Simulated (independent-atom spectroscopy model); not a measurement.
Simulated survey. Each area is atoms × Dirac-Hartree-Slater cross section × dipole angular factor (unpolarised light) × TPP-2M mean free path, with flat transmission and tabulated elemental binding energies, so there are no chemical shifts. The TPP-2M gap parameter is set to 0, which shortens the paths if the solid is an insulator. Listed are full shells bound by more than 14 eV, with kinetic energy above 150 eV and area above 1 % of the strongest (a doublet is listed only if both partners pass the cuts on binding and kinetic energy, and then whole if its stronger partner passes 1 %); Auger lines and the 2s levels of N, O and F are left out, and shallow levels are bands in real solids. Conditions: photon energy 1253.6 eV, 54.7° between source and analyser; density 6.643 g/cm³.

Q: Every element of the compound shows at least one peak. Which elements are present, and in what ratio?

```
binding energy (eV)  relative intensity
               17.0                 2.6
               19.8                 1.3
               37.8                 1.3
               50.9                13.8
               55.7                 7.0
               72.6                11.0
               87.1                 6.3
              109.0                40.0
              117.8                12.8
              206.5                14.5
              223.2                 6.8
              291.0                 5.5
              335.2               100.0
              340.5                68.5
              532.3                57.3
              559.9                27.4
              671.6                17.8
              883.8                79.0
              902.4                52.5
```

In this model the signal per atom, relative to the largest, is 1.00 for the peak at 883.8, 0.633 for the peak at 335.2, 0.0540 for the peak at 117.8.

A: CeAl₃Pd₂. Assignments: 17.0 Ce 5p3/2, 19.8 Ce 5p1/2, 37.8 Ce 5s, 50.9 Pd 4p3/2, 55.7 Pd 4p1/2, 72.6 Al 2p, 87.1 Pd 4s, 109.0 Ce 4d, 117.8 Al 2s, 206.5 Ce 4p3/2, 223.2 Ce 4p1/2, 291.0 Ce 4s, 335.2 Pd 3d5/2, 340.5 Pd 3d3/2, 532.3 Pd 3p3/2, 559.9 Pd 3p1/2, 671.6 Pd 3s, 883.8 Ce 3d5/2, 902.4 Ce 3d3/2. Intensity over signal per atom gives Ce 79.0/1.00 ≈ 79, Pd 100.0/0.633 ≈ 160, Al 12.8/0.0540 ≈ 240, in the ratio 1 : 2 : 3.
